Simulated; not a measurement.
**TlBi: from a first guess to the relaxed rocksalt type**

First guess:

```
CELL_PARAMETERS angstrom
0.00000 3.20334 3.20334
3.20334 0.00000 3.20334
3.20334 3.20334 0.00000
ATOMIC_POSITIONS crystal
Tl 0.00000 0.00000 0.00000
Bi 0.50000 0.50000 0.50000
```

Method: DFT, PBE, PAW with the program's default frozen-core files, scalar-relativistic.

Cell and atoms relax within the symmetry of the start on a 9×9×9 k mesh with 0.05 eV Fermi–Dirac smearing.

The start is built from a prototype, known or not as a phase of this compound; the cutoff is 420 eV.

No spin–orbit coupling, which matters for the heavy atoms here.

Problem. What is the pressure of the first guess?

Solution. 0.69 GPa.

Problem. What does it relax to?

Solution. a = 6.446 Å, b = 6.446 Å, c = 6.446 Å, α = 90.00°, β = 90.00°, γ = 90.00° (conventional cell), 33.48 Å³ per atom:
```cif
data_structure
_symmetry_space_group_name_H-M 'Fm-3m'
_symmetry_Int_Tables_number 225
_cell_length_a 6.4461
_cell_length_b 6.4461
_cell_length_c 6.4461
_cell_angle_alpha 90.000
_cell_angle_beta 90.000
_cell_angle_gamma 90.000
_cell_volume 267.84
loop_
_atom_site_label
_atom_site_type_symbol
_atom_site_symmetry_multiplicity
_atom_site_Wyckoff_symbol
_atom_site_fract_x
_atom_site_fract_y
_atom_site_fract_z
_atom_site_occupancy
Tl1 Tl 4 a 0.00000 0.00000 0.00000 1
Bi1 Bi 4 b 0.50000 0.00000 0.00000 1
```

Problem. How much energy does the relaxation release?

Solution. 1 meV/atom.

Cost: the run behind this (2 atoms in its input) took 17 s of wall time on one thread of Arm Neoverse N1, with a peak memory of 0.36 GiB. The command was `dft run input.yaml --threads 1 --pin off --max-ram 2048MiB --backend cpu --events-out ev --progress --plain --runs-dir out`. The host was shared, and the program was a development build.
